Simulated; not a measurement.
Task: Cu3Se2 in space group P-42_1m (No. 113; Cu on 2a, Cu on 4e, Se on 4e) is relaxed with DFT-PBE with PAW potentials. What lattice parameters of the conventional cell result?

Result: a = 6.387 Å, c = 4.376 Å.

Task: Give the free coordinates with the occupied sites.

Result: In one choice of origin and axes:

```csv
atom,site,symmetry,x,y,z
Cu,2a,-4..,0.0000,0.0000,0.0000
Cu,4e,..m,0.3543,0.1457,0.2391
Se,4e,..m,0.7300,0.2300,0.2653
```

Task: Is it a metal or does it have a gap at this level?

Result: No gap at this level.

The first step of the workflow began from a Materials Project structure, measured or hypothetical; the Crystallography Open Database files this formula in space group No. 113, but the cells were not matched. Whether it is the stable phase at ambient conditions was not checked. The PBE relaxation kept the symmetry of its start; whether a distortion lowers the energy is not shown. The run is not spin-polarised. Scalar-relativistic: spin–orbit coupling is off unless named, which matters more the heavier the elements.

Potentials: the later of the program's two PAW sets.
